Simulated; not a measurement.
NaCrS2O8:
```
NaCrS2O8
1.0
    3.97600     2.57387     0.00000
   -3.97600     2.57387     0.00000
   -0.21565     0.00000     7.04861
Na Cr S O
1 1 2 8
Direct
  0.00000   0.00000   0.50000
  0.00000   0.00000   0.00000
  0.36131   0.63869   0.21862
  0.63869   0.36131   0.78138
  0.28516   0.71484   0.40102
  0.71484   0.28516   0.59898
  0.70686   0.76371   0.20216
  0.29314   0.23629   0.79784
  0.76371   0.70686   0.79784
  0.23629   0.29314   0.20216
  0.24176   0.75824   0.05406
  0.75824   0.24176   0.94594
```
The run started spin-polarised and ended ferromagnetic.

Relaxed with r²SCAN.

Task: Map the spin density (μB/Å³) on the plane through (0.000, 0.000, 0.500) spanned by u = [0, 0, 1] and v = [1, -1, 0] in lattice vectors, from r²SCAN in a plane-wave PAW code.

Result: x is the fraction of u, y of v (the angle between them is 92°; rows are the nearest grid lines); atoms in the plane: Na at (0.00, 0.00), Cr at (0.50, 0.00), S at (0.72, 0.36), S at (0.28, 0.64), O at (0.90, 0.29), O at (0.10, 0.71), O at (0.55, 0.24), O at (0.45, 0.76).
```
|000000000000001369963100000000000000|
|000000000000001223432000000000000000|
|000000000000000000111000000000000000|
|000000000000000000000000000000000000|
|000000000000000000000000000000000000|
|000000000000000000000000000000000000|
|000000000000000000000000000000000000|
|000000000000000000000000000000000000|
|000000000000000000000000000000000000|
|000000000000000000000000000000000000|
|000000000000000000000000000000000000|
|000000000000000000000000000000000000|
|000000000000000000000000000000000000|
|000000000000000000000000000000000000|
|000000000000000000000000000000000000|
|000000000000000000000000000000000000|
|000000000000000000000000000000000000|
|000000000000000000000000000000000000|
|000000000000000000000000000000000000|
|000000000000000000000000000000000000|
|000000000000000000000000000000000000|
|000000000000000111000000000000000000|
|000000000000000234322100000000000000|
|000000000000001369963100000000000000|
```
Scale: ten equal steps from -0.031 (start of '0') to 4.53 (end of '9'), in the order '0123456789'; x runs from 0.000 to 1.00, y from 0.000 (bottom) to 1.00 (top).

The density is the valence pseudo-density with augmentation charge, so density and ELF within about 1 Å of a nucleus are not all-electron values.

Space group C2/m. The first step of the workflow began from a Materials Project structure, measured or hypothetical; the Crystallography Open Database copy checked does not list it. Whether it is the stable phase at ambient conditions was not checked. Symmetry was held in the r²SCAN relaxation; whether a distortion lowers the energy is not shown. The final state is ferromagnetic, the only order run, not a proven ground state. The cell computed holds one magnetic atom, so no antiferromagnetic order was within reach. Other orbital occupations within this spin state were not tried. No Hubbard U is applied.

Potentials: the later of the program's two PAW sets.
